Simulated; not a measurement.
Input:

ZnGeP2:
```
ZnGeP2
1.0
   -2.71198     2.71198     5.35491
    2.71198    -2.71198     5.35491
    2.71198     2.71198    -5.35491
Zn Ge P
2 2 4
Direct
  0.75000   0.25000   0.50000
  0.00000   0.00000   0.00000
  0.25000   0.75000   0.50000
  0.50000   0.50000   0.00000
  0.12666   0.12500   0.50166
  0.62334   0.62500   0.49834
  0.37500   0.87334   0.99834
  0.87500   0.37666   0.00166
```

This is the PBEsol-relaxed structure.

Question: All from the unnamed program at the PBEsol level (PAW), unless another level is named. Estimate the Born charges (a third of the trace).

Answer: Zn +1.50, Ge +2.10, P -1.80 e.

Question: Predict the electronic dielectric constant ε∞ (DFPT).

Answer: 12.2 (xx = yy), 12.5 (zz).

Question: What about the Bader charges?

Answer: Zn +0.55, Ge +0.68, P -0.62 e.

Space group I-42d (chalcopyrite). Symmetry was held in the PBEsol relaxation. Spin–orbit coupling is left out wherever it is not named.

Potentials: the later of the program's two PAW sets.
